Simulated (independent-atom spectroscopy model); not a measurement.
**AcClO: photoelectron survey**

Material: AcClO, density 7.232 g/cm³ (from a cell in the Crystallography Open Database). Simulated survey. Each area is atoms × Dirac-Hartree-Slater cross section × dipole angular factor (unpolarised light) × TPP-2M mean free path, with flat transmission and tabulated elemental binding energies, so there are no chemical shifts. The TPP-2M gap parameter is set to 0, which shortens the paths if the solid is an insulator. Listed are full shells bound by more than 14 eV, with kinetic energy above 150 eV and area above 1 % of the strongest (a doublet is listed only if both partners pass the cuts on binding and kinetic energy, and then whole if its stronger partner passes 1 %); Auger lines and the 2s levels of N, O and F are left out, and shallow levels are bands in real solids.

Input settings:

```yaml
task: "xps"
elements: ["Ac", "Cl", "O"]
counts: [1, 1, 1]
density: 7.232   # g/cm^3
photon_energy: 1253.6   # eV
source_analyser_angle: 45   # deg
valence_electrons: 16
tpp_gap_parameter: 0.0   # eV
```

Conditions: photon energy 1253.6 eV, 45° between source and analyser.

```tsv
binding energy (eV)	assignment	relative intensity
80.0	Ac 5d	11.8
167.0	Ac 5p3/2	4.2
200.0	Cl 2p3/2	4.1
202.0	Cl 2p1/2	2.1
215.0	Ac 5p1/2	1.3
270.0	Cl 2s	3.4
272.0	Ac 5s	1.3
319.0	Ac 4f	100.0
532.0	O 1s	5.1
639.0	Ac 4d5/2	23.6
675.0	Ac 4d3/2	15.4
890.0	Ac 4p3/2	7.3
1080.0	Ac 4p1/2	1.1
```

Question: How do the shares of the listed intensity compare with the atomic fractions?

Answer: Ac: 91.8 % of the intensity, 33.3 % of the atoms; Cl: 5.3 % of the intensity, 33.3 % of the atoms; O: 2.8 % of the intensity, 33.3 % of the atoms. Subshell cross sections and mean free paths differ from peak to peak.
